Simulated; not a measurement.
# Bi2S3, one structure, two calculations

Cell: a structure deposited in the COD (listed for 3.5 GPa) whose atoms were relaxed with PBE, the cell held.

Space group Pnma (No. 62); a = 10.9070, b = 3.9191, c = 10.8220 Å.

```
site  Wyckoff  site symmetry       x       y       z
 Bi1       4c            .m.  0.9991  0.2500  0.6761
 Bi5       4c            .m.  0.3281  0.2500  0.4701
  S9       4c            .m.  0.0510  0.2500  0.1295
 S13       4c            .m.  0.3764  0.2500  0.0578
 S17       4c            .m.  0.2212  0.2500  0.8013
```

One atom of each set is listed.

First run. Level of theory: DFT, PBE, plane waves and PAW, scalar-relativistic, 420 eV cutoff, Γ-centred 3×7×3 k-points, Fermi–Dirac smearing 0.02 eV.

| site | V_zz (10²¹ V/m²) | η |
| --- | --- | --- |
| Bi1 | 0.43 | 0.98 |
| Bi5 | -12.71 | 0.13 |
| S9 | -2.68 | 0.63 |
| S13 | -6.56 | 0.07 |
| S17 | 1.12 | 0.99 |

Second run. The same atoms and settings, except that the functional is r2SCAN and the cutoff is 500 eV.

Problem. What does the second run give?

Solution. 

```csv
site,V_zz,η,change of V_zz
Bi1,0.58,0.13,+0.15
Bi5,-14.57,0.11,-1.86
S9,-2.79,0.75,-0.11
S13,-6.61,0.06,-0.05
S17,1.43,0.77,+0.31
```

The largest change of V_zz is on Bi5, from -12.71 to -14.57. In per cent, |V_zz| changes by +15 on Bi, +1 to +28 on S (all sites that start above 0.5). Where |V_zz| stays above 0.1 and the axes keep their order, η moves most on S17, from 0.99 to 0.77. On Bi1 V_xx and V_yy change places (or their axes turn by over 50°), so the two values of η hide a larger change.

For the first run: At this cell the PBE pressure is 5 GPa, so with PBE the cell would grow if it were relaxed. Spin–orbit coupling is left out, which by the program's warning shifts gradients at and beside heavy atoms such as Bi by some per cent, and by up to a factor of two.
For the second run: Spin–orbit coupling is left out, which by the program's warning shifts gradients at and beside heavy atoms such as Bi by some per cent, and by up to a factor of two.

Run times: of two timed runs behind this (inputs of 20 atoms), the shorter took 2.2 min of wall time and the longer 3.3 min, on 2 threads of Intel Xeon at 2.5 GHz (Skylake/Cascade Lake). Launch command: `dft run input.yaml --threads 2 --pin off --max-ram 5120MiB --backend cpu --events-out ev --progress --plain --runs-dir out`. The hosts were shared with other jobs. The program was a development build.
